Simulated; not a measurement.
# PaS (rocksalt structure)

Computed with an electronic-structure code (plane waves, PAW, 420 eV cutoff): PBE, scalar-relativistic, collinear spin, 10×10×10 k-mesh, Gaussian smearing of 0.05 eV. The datasets are the program's generated set soft_2.

```yaml
crystal:
  lattice:
    - [0.00000, 2.75311, 2.75311]
    - [2.75311, 0.00000, 2.75311]
    - [2.75311, 2.75311, 0.00000]
  atoms:
    - { symbol: Pa, position: [0.50000, 0.50000, 0.50000] }
    - { symbol: S, position: [0.00000, 0.00000, 0.00000] }
```

The cell was built from a prototype; rock salt is the usual structure of such lanthanide and actinide compounds.

Magnetic state: non-magnetic, site spin moments none.

The run above is the reference. The same cell was run again with other input settings; several of them aren't fit for production, so the rows show the settings' effect and aren't properties of the material.

```tsv
keys changed	outcome	ΔE (meV/atom)	P (GPa)	gap on the mesh (eV)	cell moment (μB)	largest force component (eV/Å)	SCF iterations	rough core-seconds	new warnings
none (reference)	converged	0.0	0.0	metal	0.00	0.000	–	–	–
scf.lower_state_search: "standard"; basis.ecutwfc: 420 → "350 eV"	converged	2.8	0.0	metal	0.00	0.000	11	8	cutoff below recommended
scf.occupations.width: 0.05 → null; scf.occupations.method: "gaussian" → "tetrahedron"	converged	1.2	0.1	metal	0.00	0.000	26	18	band table not solved further; stability check not made; tetrahedron derivatives may miss energy slope
scf.occupations.width: 0.05 → null; scf.occupations.method: "gaussian" → "tetrahedron"	converged	1.2	0.1	metal	0.00	0.000	26	15	band table not solved further; stability check not made; tetrahedron derivatives may miss energy slope
scf.initial_density.chi_scale: 0.3	converged	0.0	0.0	metal	0.00	0.000	13	12	–
```

ΔE is the energy with the smearing extrapolated to zero. It is left out where the change alters the Hamiltonian or the spin treatment. The varied runs start from atomic densities (corrected by the program's trained start where that serves), with the default search for lower states unless a row changes it.

Task: What happens with these changes: kpoints.mp_grid.grid: [10, 10, 10] → [12, 12, 12]?

Result: outcome converged, ΔE (meV/atom) 1.8, P (GPa) 0.1, gap on the mesh (eV) metal, cell moment (μB) 0.00, largest force component (eV/Å) 0.000, SCF iterations 13, rough core-seconds 15.

Changing scf.initial_density.chi_scale only steers the path to self-consistency, so the energy stays within 0.5 meV/atom.

4 further runs (cut off, refused for memory, with changed atoms or starts, or in doubt) are left out.

Of the reference: No spin–orbit coupling, a notable omission for heavy elements.

Hardware for the timed runs behind this: 2 threads of Arm Neoverse V1. The hosts were shared with other jobs. The program was a development build.
